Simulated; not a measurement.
Input:

SrZn2As2:
```xyz
5
Lattice="4.2142 0.0000 0.0000 -2.1071 3.6496 0.0000 0.0000 0.0000 7.2710" Properties=species:S:1:pos:R:3 pbc="T T T"
Sr     0.0000     0.0000     0.0000
Zn     2.1071     1.2165     2.7005
Zn     0.0000     2.4331     4.5705
As     2.1071     1.2165     5.2919
As     0.0000     2.4331     1.9791
```

This is the r²SCAN-relaxed structure. Cartesian axes are those of the cell as given.

Question: All from r²SCAN in a plane-wave PAW code, unless another level is named. Estimate the hole effective mass, band 1 of 2 at the edge.

Answer: 0.45 along x, 0.56 along z (mₑ).

Question: Give the gap with spin–orbit coupling.

Answer: 0.63 eV.

Question: Give the electron effective mass.

Answer: 0.11, 0.11, 4.2 mₑ (principal values).

Question: Predict the conduction-band minimum.

Answer: on the Γ–A line, 19 % of the way from Γ (2 equivalent valleys).

Question: Predict the valence-band maximum.

Answer: at Γ.

Space group P-3m1. The first step of the workflow began from a Materials Project structure, measured or hypothetical; the Crystallography Open Database copy checked does not list it. Its standing as an ambient phase is unchecked. The cell was relaxed with r²SCAN under the symmetry of its start; whether a distortion lowers the energy is not shown. Spin–orbit coupling is left out wherever it is not named.

Potentials: the later of the program's two PAW sets.
